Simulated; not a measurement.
Data:

P2W:
```cif
data_P4W2
_chemical_formula_sum 'P4 W2'
_space_group_name_H-M_alt 'P 1'
_space_group_IT_number 1
_cell_length_a 4.49095
_cell_length_b 4.49095
_cell_length_c 7.41054
_cell_angle_alpha 62.771
_cell_angle_beta 117.229
_cell_angle_gamma 139.152
loop_
_space_group_symop_operation_xyz
  'x, y, z'
loop_
_atom_site_label
_atom_site_type_symbol
_atom_site_fract_x
_atom_site_fract_y
_atom_site_fract_z
_atom_site_occupancy
P1 P 0.13865 0.86135 0.02490 1
P2 P 0.86135 0.13865 0.97510 1
P3 P 0.39879 0.60121 0.60051 1
P4 P 0.60121 0.39879 0.39949 1
W1 W 0.84233 0.15767 0.29386 1
W2 W 0.15767 0.84233 0.70614 1
```

This is the LDA-relaxed structure.

Problem. All from the unnamed program at the LDA level (PAW), unless another level is named. Predict the highest zone-centre frequency.

Solution. 14.76 THz.

Problem. What about the bulk modulus (Birch–Murnaghan fit)?

Solution. 210 GPa.

Space group C2/m. The workflow started from a Materials Project entry (that database holds measured and hypothetical structures alike); the Crystallography Open Database files this formula in space group No. 12, but the cells were not matched. Whether it is the stable phase at ambient conditions was not checked. The LDA relaxation kept the symmetry of its start; whether a distortion lowers the energy is not shown. No spin polarisation was allowed. As this level gives no gap, phonon frequencies hold no LO–TO term and depend on the k-mesh and smearing (Fermi–Dirac, 0.1 eV here). Scalar-relativistic: spin–orbit coupling is off unless named, which matters more the heavier the elements.

Potentials: the earlier of the program's two PAW sets. The files were generated under PBE; for other functionals the program regenerates the frozen cores, and for LDA and PBEsol the local potential too.
